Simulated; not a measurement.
Structure search for DyZr₂Se

The calculation used DFT PBE, scalar-relativistic, plane waves, PAW, and for the lanthanide a 4f-in-core norm-conserving potential. Settings: cutoff 630 eV, Γ-centred meshes spaced at most about 0.3 Å⁻¹, and about 0.25 Å⁻¹ or finer for metals (2π included), Gaussian smearing. No spin polarisation.

The zero of energy is the elements' standard structures at the same level; no fitted shifts are applied.

These are static total energies at zero pressure. The comparison covers the computed candidates alone. In P4/mmm at 23.2 Å³/atom, P4/mmm at 22.5 Å³/atom, P4/mmm at 25.3 Å³/atom, P4/mmm at 24.6 Å³/atom, P6/mmm an odd number of valence electrons (the lanthanide is held trivalent, its 4f shell in the core) allows no gap without spin; another valence of the lanthanide, a larger cell or a magnetic state could open one. The reference form of Se is held partly by dispersion forces, which this level lacks.

Invented guesses were relaxed alike, and ends that match in structure were merged. ΔE counts from the first row. Coordination counts Dy or Zr atoms around Se (for each partner element, those within 1.25 times its shortest distance or 1.15 times the sum of covalent radii, where it is the nearest in units of that sum or under 1.3; a plus sign parts groups by distance over the sum of covalent radii). The ends were matched against large subsets of the Crystallography Open Database and the Materials Project, so a missing match doesn't prove that a structure is unreported.

```tsv
#	reached from	type and space group	atoms	Å³/atom	coordination	ΔE (meV/atom)	gap on mesh (eV)	in databases
1	Pr2InAg type (P4/mmm)	P4/mmm (No. 123)	4	23.2	Se 8+2	0	0.00	no match
2	ErIn2Sn type (P4/mmm)	P4/mmm (No. 123)	4	22.5	Se 4+8	120	0.00	no match
3	MgCdTe2 type (P-4m2), changed on relaxing	P4/mmm (No. 123)	4	25.3	Se 4	257	0.00	no match
4	GeTe2Pb type (P4/mmm)	P4/mmm (No. 123)	4	24.6	Se 6	630	0.00	no match
5	random cell	P6/mmm (No. 191)	4	32.8	Se 2	1086	0.00	no match
```

The lowest: Space group P4/mmm (No. 123), tetragonal, a = 3.468 Å, c = 7.702 Å. Around Dy lie 8 Zr at 3.38 Å, 4 Dy at 3.47 Å and 2 Se at 3.85 Å; Zr is surrounded by 4 Se at 2.89 Å, 1 Zr at 3.05 Å, 4 Dy at 3.38 Å and 4 Zr at 3.47 Å; around Se lie 8 Zr at 2.89 Å, 4 Se at 3.47 Å and 2 Dy at 3.85 Å. Its energy over the elements is −0.44 eV/atom. A negative formation energy is needed for stability but isn't enough: competing phases decide. An observed structure of this formula, if there is one, may be missing.

```xyz
4
Lattice="3.4684 0.0000 0.0000 0.0000 3.4684 0.0000 0.0000 0.0000 7.7022" Properties=species:S:1:pos:R:3 pbc="T T T"
Dy    0.0000    0.0000    3.8511
Zr    1.7342    1.7342    1.5235
Zr    1.7342    1.7342    6.1787
Se    0.0000    0.0000    0.0000
```

The second: Space group P4/mmm (No. 123), tetragonal, a = 4.173 Å, c = 5.161 Å. Dy is surrounded by 4 Se at 2.95 Å, 8 Zr at 3.32 Å and 4 Dy at 4.17 Å; Zr is surrounded by 4 Zr at 2.95 Å, 4 Dy at 3.32 Å and 4 Se at 3.32 Å; Se has 4 Dy at 2.95 Å and 8 Zr at 3.32 Å. Counting Dy or Zr atoms around Se, the first has Se 8+2 and the second has Se 4+8. Cells relaxed within their symmetry can be saddle points. Some types were kept out of the candidates beforehand, so the set may lack a known form.

The lanthanide is trivalent by construction, without f bands, f moments or other valences. The reference runs of the other elements, and any phases without the lanthanide, used 420 eV, which shifts energies against them by under 10 meV/atom. The lanthanide's reference is the lowest of its hcp, dhcp and fcc cells.
